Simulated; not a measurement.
SiC (zinc blende, F-43m), PBEsol in a plane-wave PAW code: ε∞ = 7.06, cell volume 20.68 Å³. Infrared-active transverse modes:

```tsv
ω_TO (cm⁻¹)	oscillator strength S_xx (e²/amu)
786.7	0.8790
```

Problem. Compute the static dielectric constant.

Solution. Each mode adds (4.921e7/V) S/ω²: 3.38. So ε0 = 10.4.

Problem. What LO frequency does the Lyddane–Sachs–Teller relation give?

Solution. ω_LO = ω_TO √(ε0/ε∞) = 957 cm⁻¹.

The cell was relaxed with PBEsol under the symmetry of its start; phonons on a q-mesh show no instability.

Potentials: the earlier of the program's two PAW sets. The files were generated under PBE; for other functionals the program regenerates the frozen cores, and for LDA and PBEsol the local potential too.
